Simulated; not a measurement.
CsPbBr$_{3}$:
Space group Pnma (No. 62); a = 8.529 Å, b = 11.893 Å, c = 8.266 Å, α = β = γ = 90.00°

```csv
atom,site,symmetry,x,y,z
Pb,4a,-1,0.0000,0.0000,0.0000
Cs,4c,.m.,0.0572,0.2500,0.4839
Br,8d,1,0.2932,0.0379,0.2044
Br,4c,.m.,0.0141,0.7500,0.0730
```

Relaxed at zero pressure with the unnamed program at the PBE level (PAW).

The volume is lowered by 6 % and shape and atoms relax at that volume. What pressure results, and how do the axes share the change?

1.1 GPa; a -0.9 %, b -1.4 %, c -3.7 %; the energy rises by 9 meV/atom.

The gap sampled on the k-mesh is 2.12 eV before. And after?

2.06 eV.

Give the new structure.


Space group Pnma (No. 62); a = 8.450 Å, b = 11.722 Å, c = 7.956 Å, α = 90.00°, β = 90.00°, γ = 90.00°

```json
[
 {"atom": "Pb", "site": "4a", "symmetry": "-1", "x": "0.0000", "y": "0.0000", "z": "0.0000"},
 {"atom": "Cs", "site": "4c", "symmetry": ".m.", "x": "0.0715", "y": "0.2500", "z": "0.4767"},
 {"atom": "Br", "site": "8d", "symmetry": "1", "x": "0.3031", "y": "0.0394", "z": "0.1904"},
 {"atom": "Br", "site": "4c", "symmetry": ".m.", "x": "0.0086", "y": "0.7500", "z": "0.0770"}
]
```

The phase is kept; no other phase was compared at this pressure.

Symmetry was held in the PBE relaxation. Scalar-relativistic: spin–orbit coupling is off unless named, which matters more the heavier the elements.

Potentials: the later of the program's two PAW sets.
